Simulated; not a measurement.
Si3N4:
```yaml
crystal:
  lattice:
    - [7.62452, 0.00000, 0.00000]
    - [-3.81226, 6.60303, 0.00000]
    - [0.00000, 0.00000, 2.91042]
  atoms:
    - { symbol: Si, position: [0.23245, 0.82607, 0.75000] }
    - { symbol: Si, position: [0.76755, 0.17393, 0.25000] }
    - { symbol: Si, position: [0.40638, 0.23245, 0.25000] }
    - { symbol: Si, position: [0.59362, 0.76755, 0.75000] }
    - { symbol: Si, position: [0.17393, 0.40638, 0.75000] }
    - { symbol: Si, position: [0.82607, 0.59362, 0.25000] }
    - { symbol: N, position: [0.33333, 0.66667, 0.75000] }
    - { symbol: N, position: [0.66667, 0.33333, 0.25000] }
    - { symbol: N, position: [0.97039, 0.67000, 0.75000] }
    - { symbol: N, position: [0.02961, 0.33000, 0.25000] }
    - { symbol: N, position: [0.30039, 0.97039, 0.25000] }
    - { symbol: N, position: [0.69961, 0.02961, 0.75000] }
    - { symbol: N, position: [0.33000, 0.30039, 0.75000] }
    - { symbol: N, position: [0.67000, 0.69961, 0.25000] }
```

Cartesian axes are those of the cell as given.

Question: Give the high-frequency dielectric tensor and the Born effective charge tensors of the independent atoms from DFPT, plane-wave PAW PBEsol.

Answer: 
ε∞:
```
4.29  0.00  0.00
0.00  4.29  0.00
0.00  0.00  4.37
```
Z* of atom 1 (Si), rows: field, columns: displacement, in e:
```
3.38  0.23  0.00
0.20  3.34  0.00
0.00  0.00  3.41
```
Z* of atom 7 (N), rows: field, columns: displacement, in e:
```
-2.96  -0.05   0.00
 0.05  -2.96   0.00
 0.00   0.00  -1.73
```
Z* of atom 9 (N), rows: field, columns: displacement, in e:
```
-2.71  -0.72   0.00
-0.73  -2.03   0.00
 0.00   0.00  -2.83
```

Space group P6_3/m. The cell was relaxed with PBEsol under the symmetry of its start; phonons on a q-mesh show no instability.

Potentials: the earlier of the program's two PAW sets. The files were generated under PBE; for other functionals the program regenerates the frozen cores, and for LDA and PBEsol the local potential too.
